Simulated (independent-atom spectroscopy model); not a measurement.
**X-ray reflectivity of TiSi₂ / W / In / GaP / SiO₂**

Calculated: specular X-ray reflectivity by Parratt recursion with Névot-Croce roughness and Henke factors; no beam divergence or background; θ is the grazing angle of incidence, not 2θ. Photon energy 10000 eV; layers from the top.

```csv
layer,density (g/cm³),thickness (nm),roughness of its top (nm)
TiSi₂,3.46,5.45,0.46
W,17.14,12.7,0.11
In,6.27,22.6,0.15
GaP,3.91,1.92,0.23
SiO₂,2.2,substrate,0.61
```

(θ (°), log₁₀ R): (0.070, -0.01), (0.090, -0.01), (0.110, -0.01), (0.130, -0.02), (0.150, -0.02), (0.170, -0.02), (0.190, -0.03), (0.210, -0.03), (0.230, -0.04), (0.250, -0.05), (0.270, -0.06), (0.290, -0.07), (0.310, -0.09), (0.330, -0.11), (0.350, -0.15), (0.370, -0.20), (0.390, -0.28), (0.410, -0.39), (0.430, -0.61), (0.450, -0.97), (0.470, -1.41), (0.490, -1.95), (0.510, -2.14), (0.530, -1.57), (0.550, -1.33), (0.570, -1.31), (0.590, -1.40), (0.610, -1.50), (0.630, -1.62), (0.650, -1.86), (0.670, -2.34), (0.690, -2.73), (0.710, -2.35), (0.730, -2.14), (0.750, -2.07), (0.770, -2.03), (0.790, -2.00), (0.810, -2.03), (0.830, -2.16), (0.850, -2.43), (0.870, -2.81), (0.890, -3.26), (0.910, -3.70), (0.930, -4.17), (0.950, -3.72), (0.970, -3.19), (0.990, -2.91), (1.010, -2.80), (1.030, -2.79), (1.050, -2.83)

The reflectivity stays below one half from 0.41° on. Away from its ends the grid shows 3 minima deeper than 0.02 in log₁₀ R, and log₁₀ R is -2.8 at 1.05°.
